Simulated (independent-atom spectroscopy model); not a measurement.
# Er₅CuPb₃: electron backscattering and penetration

Material: Er₅CuPb₃, density 10.818 g/cm³ (from a DFT-relaxed cell). Monte Carlo simulation with 6000 electron tracks, free-atom Dirac elastic cross sections and the Joy-Luo stopping power; no straggling, secondaries or channelling.

Beam tilt 0° from the normal.

```tsv
beam (keV)	backscatter coefficient	mean exit energy / beam energy	depth holding 99 % of tracks (nm)	median deposition depth (nm)	radius holding 90 % of exits (nm)
2	0.44	0.72	37	10	16
5	0.45	0.75	120	34	57
7	0.44	0.75	190	55	93
```

Run: 0.37 s of CPU time on 1 thread of Intel(R) Xeon(R) Processor @ 2.60GHz (shared host), peak memory 0.87 GiB.
